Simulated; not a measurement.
Convex hull of Ti–I

All numbers below come from DFT PBE, scalar-relativistic, plane waves, PAW. All cells share a 420 eV cutoff and Γ-centred k meshes spaced at most about 0.3 Å⁻¹ (about 0.25 or finer for metals, 2π included). Spin is collinear in cells that carry moments; the others ran without spin or lost their moments.

Energies over the elements count from the elements' standard structures at the same level, with no fitted energy shifts.

Temperature and zero-point effects are left out. No dispersion correction is applied, so the spacing and binding between layers, chains or molecules are poorly described (TiI Pmma, TiI2 P-3m1, TiI3 Pmmn, TiI4 P-43m). Spin–orbit coupling, which can matter for I, is left out. Kohn–Sham gaps at this level usually fall short of measured ones. The missing spin–orbit coupling can work the other way here. In Ti3I P4/mmm an odd number of electrons in the primitive cell allows no gap without spin; a larger cell or a magnetic state could open one. A magnetic state wasn't ruled out in cells without spin, among them Ti3I P4/mmm. The reference form of I is held partly by dispersion forces, which this level lacks. The magnetic state reached may not be the lowest.

Database cells and invented structures were relaxed alike (other known phases may be missing); the table has the lowest at each composition. The Crystallography Open Database lists cells of TiI4 in space groups or compositions that no row was matched to. With those missing, distances from the hull are lower bounds, and a phase on this hull needn't be on the true one. Materials Project cells can be hypothetical. The lowest database cell of Ti (-0.005) lies slightly below the reference, and the hull starts from that value.

```tsv
phase	lowest structure	reached from	V (Å³/atom)	ΔE_f (eV/atom)	above hull (eV/atom, at least)	gap on mesh (eV)	sum of site moments (μB/atom)
Ti3I	P4/mmm (No. 123)	Cu3Pd type (P4/mmm)	18.0	0.203	0.478	0.00	-
Ti2I	Pnnm (No. 58)	anti-CaCl2 type (Pnnm)	22.5	0.602	0.967	0.00	-
TiI	Pmma (No. 51)	AuCd (B19) type (Pmma)	25.4	0.150	0.695	0.00	-
TiI2	P-3m1 (No. 164)	a Materials Project cell	37.3	-0.664	0.060	0.00	0.52
TiI3	Pmmn (No. 59)	a cell as deposited in COD	44.9	-0.814	0.000	0.19	-
TiI4	P-43m (No. 215)	SnI4 type (P-43m)	61.6	-0.772	0.000	1.95	-
```

On the hull of the phases computed: TiI3, TiI4. The deepest is TiI3 at -0.814 eV/atom. Invented structures that reach it: TiI4.

TiI2 in this cell would release 60 meV/atom by parting into 11.1 % Ti + 88.9 % TiI3 (shares of atoms). Ti3I in this cell would release 0.48 eV/atom by parting into 66.7 % Ti + 33.3 % TiI3 (shares of atoms). TiI in this cell would release 0.69 eV/atom by parting into 33.3 % Ti + 66.7 % TiI3 (shares of atoms). Some structure types and database cells were kept out of the candidates from the start, so a known form may be missing.
